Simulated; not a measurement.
Rh (fcc (Cu type)), relaxed and computed with several functionals (plane waves, PAW). Much of their spread follows the volume that each gives.

```csv
functional,V (Å³/atom),B₀ by P(V) fit (GPa)
PBEsol,13.50,?
r²SCAN+D4,13.59,292
LDA,13.23,317
PBE,14.05,257
PBE+D3(BJ),13.65,281
```

Q: Fit a straight line to ln B₀ against ln V and predict the withheld value.

A: Least squares on the 4 shown rows: ln B₀ = -3.52 × ln V + (14.850), with a scatter of 1 %. For PBEsol this gives 295. The run itself gave 295, within the scatter.

All cells were relaxed under the symmetry of their starts (and spin orders); stability against distortions was not tested throughout. Rows with no word on spin ran without spin polarisation. Spin–orbit coupling is left out wherever it is not named.

Potentials: the earlier of the program's two PAW sets. The files were generated under PBE; for other functionals the program regenerates the frozen cores, and for LDA and PBEsol the local potential too.

The program is a plane-wave DFT code.
